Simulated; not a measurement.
TiPbO3:
```
CELL_PARAMETERS angstrom
      3.85877     0.00000     0.00000
      0.00000     3.85877     0.00000
      0.00000     0.00000     4.26962
ATOMIC_POSITIONS crystal
  Ti 0.50000 0.50000 0.58316
  Pb 0.00000 0.00000 0.12350
  O  0.00000 0.50000 0.49396
  O  0.50000 0.00000 0.49396
  O  0.50000 0.50000 0.99563
```

Plane-wave PAW PBEsol gives a gap of 1.71 eV without spin–orbit coupling, maximum at X, minimum at Z.

Task: What happens when spin–orbit coupling is switched on?

Result: The gap drops by 0.03 eV, to 1.68 eV; maximum on the Γ–X line, 98 % of the way from Γ, minimum at Z.

Space group P4mm. The cell was relaxed with PBEsol under the symmetry of its start. No spin polarisation was allowed.

Potentials: the earlier of the program's two PAW sets. The files were generated under PBE; for other functionals the program regenerates the frozen cores, and for LDA and PBEsol the local potential too.
